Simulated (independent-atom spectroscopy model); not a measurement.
X-ray reflectivity of HfN / In₂O₃ / Al₂O₃

Calculated: specular X-ray reflectivity by Parratt recursion with Névot-Croce roughness and Henke factors; no beam divergence or background; θ is the grazing angle of incidence, not 2θ. Photon energy 6930.3 eV; layers from the top.

```csv
layer,density (g/cm³),thickness (nm),roughness of its top (nm)
HfN,12.62,6.12,0.39
In₂O₃,6.12,22.6,0.44
Al₂O₃,3.95,substrate,0.49
```

```
θ (°)  log₁₀ R
 0.09    -0.01
 0.13    -0.02
 0.17    -0.03
 0.21    -0.04
 0.25    -0.05
 0.29    -0.06
 0.33    -0.07
 0.37    -0.10
 0.41    -0.18
 0.45    -0.29
 0.49    -0.36
 0.53    -0.51
 0.57    -0.63
 0.61    -0.72
 0.65    -0.90
 0.69    -1.11
 0.73    -1.25
 0.77    -1.40
 0.81    -1.68
 0.85    -2.02
 0.89    -2.17
 0.93    -2.35
 0.97    -2.74
 1.01    -2.86
 1.05    -2.62
 1.09    -2.58
 1.13    -2.67
 1.17    -2.60
 1.21    -2.48
 1.25    -2.48
 1.29    -2.59
 1.33    -2.68
 1.37    -2.66
 1.41    -2.69
 1.45    -2.82
 1.49    -3.03
 1.53    -3.15
 1.57    -3.19
 1.61    -3.34
 1.65    -3.67
 1.69    -3.92
 1.73    -3.85
 1.77    -3.88
 1.81    -4.07
 1.85    -4.01
 1.89    -3.78
 1.93    -3.70
 1.97    -3.76
 2.01    -3.80
 2.05    -3.72
 2.09    -3.67
 2.13    -3.73
 2.17    -3.86
 2.21    -3.93
 2.25    -3.93
 2.29    -3.99
 2.33    -4.17
 2.37    -4.39
 2.41    -4.48
 2.45    -4.53
```

The reflectivity stays below one half from 0.49° on. Away from its ends the grid shows 5 minima deeper than 0.02 in log₁₀ R, and log₁₀ R is -4.5 at 2.45°.
